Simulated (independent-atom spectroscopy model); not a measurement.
X-ray reflectivity of ZrO₂ / In₂O₃ / VO₂ / MoS₂ / SiC

Model calculation of the specular X-ray reflectivity by Parratt recursion with Névot-Croce roughness and Henke factors; no beam divergence or background; θ is the grazing angle of incidence, not 2θ. Photon energy 8047.8 eV; layers from the top.

```csv
layer,density (g/cm³),thickness (nm),roughness of its top (nm)
ZrO₂,5.61,2.3,0.73
In₂O₃,6.21,37.2,0.75
VO₂,4.53,33.1,0.83
MoS₂,4.8,13.5,0.4
SiC,3.21,substrate,0.36
```

(θ (°), log₁₀ R): (0.060, -0.01), (0.070, -0.01), (0.080, -0.01), (0.090, -0.01), (0.100, -0.02), (0.110, -0.02), (0.120, -0.02), (0.130, -0.02), (0.140, -0.02), (0.150, -0.03), (0.160, -0.03), (0.170, -0.03), (0.180, -0.03), (0.190, -0.04), (0.200, -0.04), (0.210, -0.04), (0.220, -0.05), (0.230, -0.05), (0.240, -0.05), (0.250, -0.06), (0.260, -0.07), (0.270, -0.07), (0.280, -0.08), (0.290, -0.10), (0.300, -0.11), (0.310, -0.13), (0.320, -0.17), (0.330, -0.22), (0.340, -0.32), (0.350, -0.50), (0.360, -0.66), (0.370, -0.71), (0.380, -0.82), (0.390, -0.93), (0.400, -1.08), (0.410, -1.27), (0.420, -1.24), (0.430, -1.20), (0.440, -1.28), (0.450, -1.37), (0.460, -1.44), (0.470, -1.61), (0.480, -1.81), (0.490, -1.74), (0.500, -1.64), (0.510, -1.70), (0.520, -1.79), (0.530, -1.79), (0.540, -1.81), (0.550, -2.00)

The reflectivity stays below one half from 0.34° on. Away from its ends the grid shows 2 minima deeper than 0.02 in log₁₀ R, and log₁₀ R is -2.0 at 0.55°.
